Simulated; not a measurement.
With DFT-PBEsol with PAW potentials, Ti$_{2}$AlN in the hexagonal phase (P6_3/mmc; Ti on 4f, Al on 2d, N on 2a) relaxes to a = 2.966 Å, c = 13.521 Å. N has 6 nearest neighbours from 2.06 Å (octahedral). Against the elements it lies at -1.28 eV/atom, with no fitted shifts.

Electronic character: metallic (no gap).

The bulk modulus is 164 GPa. The relaxed-ion elastic constants in GPa are C11 = 328, C12 = 74.7, C13 = 93.3, C33 = 306, C44 = 136. The elastic constants imply a Debye temperature near 749 K. The highest mode at Γ lies at 617 cm⁻¹.

The workflow started from a Materials Project entry (that database holds measured and hypothetical structures alike); the Crystallography Open Database copy checked does not list it. Whether it is the stable phase at ambient conditions was not checked. The PBEsol relaxation kept the symmetry of its start; its stability against distortions is not shown here. No spin polarisation was allowed. As this level gives no gap, shear constants depend on the k-mesh and smearing (Fermi–Dirac, 0.1 eV here). As this level gives no gap, phonon frequencies hold no LO–TO term and depend on the k-mesh and smearing (Fermi–Dirac, 0.1 eV here). The references are the lowest solids computed at this level, not always the standard phases (solids in place of the gases).

Potentials: the earlier of the program's two PAW sets. The files were generated under PBE; for other functionals the program regenerates the frozen cores, and for LDA and PBEsol the local potential too.
